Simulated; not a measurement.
A distorted cell of ZnGeP2 (chalcopyrite):

```
ZnGeP2
1.0
   -2.71279     2.71279     5.34892
    2.71279    -2.71279     5.34892
    2.71279     2.71279    -5.34892
Zn Ge P
2 2 4
Cartesian
  0.00000   2.71279   2.67446
  0.00000   0.00000   0.00000
  2.71279   0.00000   2.67446
  0.00000   0.00000   5.34892
  1.35639   1.36915  -1.33723
  1.35639   1.34363   4.01169
  4.05642   1.35639   1.33723
 -1.34363   1.35639   6.68615
```

Method: PBE (plane waves to 420 eV, PAW, scalar-relativistic). k mesh 9×9×9 (Γ-centred), Fermi-Dirac smearing 0.05 eV. Energies are smeared free energies. Stress and pressure are positive under compression. Relaxed ZnGeP2 has the space group of a phase filed in the COD or a table of measured cells, and wasn't matched to it further. ZnGeP2 was relaxed with its symmetry unable to fall.

Q: What is the stress tensor (GPa)?

A: 
```
   3.33     0.00     0.00
   0.00     3.33     0.00
   0.00     0.00     3.34
```
The pressure, a third of the trace, is 3.33 GPa.

Q: It is the relaxed cell scaled evenly to V/V₀ = 0.960, atoms relaxed where free. What is its energy relative to the relaxed cell?

A: 8.2 meV/atom.

(A scan under strain: stresses follow from slopes of the energy per volume, elastic moduli from its curvatures.)
